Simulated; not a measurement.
La:
```
CELL_PARAMETERS angstrom
      0.00000     2.63897     2.63897
      2.63897     0.00000     2.63897
      2.63897     2.63897     0.00000
ATOMIC_POSITIONS crystal
  La 0.00000 0.00000 0.00000
```

Relaxed with r²SCAN. Special points in fractions of this cell's reciprocal vectors: Γ (0.000, 0.000, 0.000); X (0.500, 0.000, 0.500); U (0.625, 0.250, 0.625); K (0.375, 0.375, 0.750); L (0.500, 0.500, 0.500); W (0.500, 0.250, 0.750).

Task: List the band energies nearest the Fermi level at these points for DFT-r²SCAN with spin–orbit coupling with PAW potentials.

Result: In eV from the Fermi level; about four levels below and three above (degenerate sets whole), none deeper than 8.9 eV; points with the same levels are listed once.

```
k                    below                          above
-  -----------------------  -----------------------------
Γ              -3.30 -3.30  1.51 1.51 1.61 1.61 1.61 1.61
X  -2.14 -2.14 -1.51 -1.51            2.16 2.16 2.17 2.17
U  -1.41 -1.41 -0.38 -0.38            1.64 1.64 2.02 2.02
L              -1.79 -1.79            1.35 1.35 1.49 1.49
W              -0.93 -0.93            0.40 0.40 0.51 0.51
```

Space group Fm-3m (fcc (Cu type)). This is a known high-temperature phase of the composition, computed here at zero pressure and temperature. The cell was relaxed with r²SCAN under the symmetry of its start; its stability against distortions is not shown here.

Potentials: the later of the program's two PAW sets.
